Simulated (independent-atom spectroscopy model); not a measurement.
## Electron backscattering and penetration of GdPd₃

Material: GdPd₃, density 11.649 g/cm³ (from a cell in the Crystallography Open Database). Monte Carlo simulation with 6000 electron tracks, free-atom Dirac elastic cross sections and the Joy-Luo stopping power; no straggling, secondaries or channelling.

Beam tilt 0° from the normal.

```
beam (keV)  backscatter coefficient  mean exit energy / beam energy  depth holding 99 % of tracks (nm)  median deposition depth (nm)  radius holding 90 % of exits (nm)
         3                     0.38                            0.72                                 49                            14                                 22
         5                     0.39                            0.73                                 98                            28                                 49
        30                     0.42                            0.74                               1600                           460                                860
```

Run: 1.0 s of CPU time on 1 thread of Intel(R) Xeon(R) Processor @ 2.60GHz (shared host), peak memory 0.87 GiB.
